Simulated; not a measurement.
A starting guess for Ir$_{3}$W:

```yaml
crystal:
  lattice:
    - [3.81950, 0.00000, 0.00000]
    - [0.00000, 3.81950, 0.00000]
    - [0.00000, 0.00000, 3.81950]
  atoms:
    - { symbol: Ir, position: [0.00000, 0.50000, 0.50000] }
    - { symbol: Ir, position: [0.50000, 0.50000, 0.00000] }
    - { symbol: Ir, position: [0.50000, 0.00000, 0.50000] }
    - { symbol: W, position: [0.00000, 0.00000, 0.00000] }
```

Q: What pressure does DFT-r²SCAN with PAW potentials find here?

A: 16.4 GPa.

Q: Cell and atoms are relaxed under the start's symmetry. What changes?

A: The volume grows by 4.1 % and the energy changes by -28 meV/atom; space group Pm-3m. Structure at the end of this first relaxation, on a coarse k-mesh:
```yaml
crystal:
  lattice:
    - [3.87047, 0.00000, 0.00000]
    - [0.00000, 3.87047, 0.00000]
    - [0.00000, 0.00000, 3.87047]
  atoms:
    - { symbol: Ir, position: [0.00000, 0.50000, 0.50000] }
    - { symbol: Ir, position: [0.50000, 0.50000, 0.00000] }
    - { symbol: Ir, position: [0.50000, 0.00000, 0.50000] }
    - { symbol: W, position: [0.00000, 0.00000, 0.00000] }
```

A made-up cell: these elements were put on the sites of a structure type; neither database checked (COD, Materials Project) lists it. COD files the formula under space group No. 194. Whether it is the stable phase at ambient conditions was not checked. Symmetry was held in the r²SCAN relaxation; whether a distortion lowers the energy is not shown. No spin polarisation was allowed. Spin–orbit coupling is left out wherever it is not named.

Potentials: the earlier of the program's two PAW sets. The files were generated under PBE; for other functionals the program regenerates the frozen cores, and for LDA and PBEsol the local potential too.
